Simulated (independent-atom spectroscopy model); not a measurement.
Calculated: specular X-ray reflectivity by Parratt recursion with Névot-Croce roughness and Henke factors; no beam divergence or background; θ is the grazing angle of incidence, not 2θ. Photon energy 8047.8 eV (λ = 1.5406 Å).

Q: A film of Ag lies on SiO₂ (density 2.2 g/cm³, roughness 0.46 nm). What thickness, density and surface roughness give this curve?

```tsv
θ (°)	log₁₀ R
0.1	-0.02
0.15	-0.03
0.2	-0.04
0.25	-0.06
0.3	-0.08
0.35	-0.11
0.4	-0.18
0.45	-0.42
0.5	-1.38
0.55	-1.10
0.6	-1.35
0.65	-2.52
0.7	-2.03
0.75	-1.82
0.8	-2.18
0.85	-3.66
0.9	-2.80
0.95	-2.46
1	-2.65
1.05	-3.47
1.1	-3.89
1.15	-3.12
1.2	-3.08
1.25	-3.47
1.3	-4.37
1.35	-3.90
1.4	-3.60
1.45	-3.70
1.5	-4.13
1.55	-4.52
1.6	-4.20
1.65	-4.10
1.7	-4.26
1.75	-4.60
1.8	-4.72
1.85	-4.58
1.9	-4.58
1.95	-4.75
2	-4.97
2.05	-5.02
2.1	-4.99
2.15	-5.04
2.2	-5.18
2.25	-5.32
2.3	-5.37
2.35	-5.40
2.4	-5.47
2.45	-5.59
2.5	-5.69
2.55	-5.76
2.6	-5.81
2.65	-5.89
2.7	-5.99
2.75	-6.08
2.8	-6.16
2.85	-6.23
2.9	-6.31
2.95	-6.40
3	-6.49
3.05	-6.57
```

A: The curve was made with thickness 17.9 nm, density 10.45 g/cm³ and roughness 0.91 nm. In a fit the fringe spacing fixes the thickness, the fringe contrast, and the critical angle where the film's is the higher one, the density, and the decay at high angle the roughness. Three successive clear minima on this grid, from 1.55° to 2.05°, give λ/(2Δsin θ) ≈ 18 nm without a refraction correction.
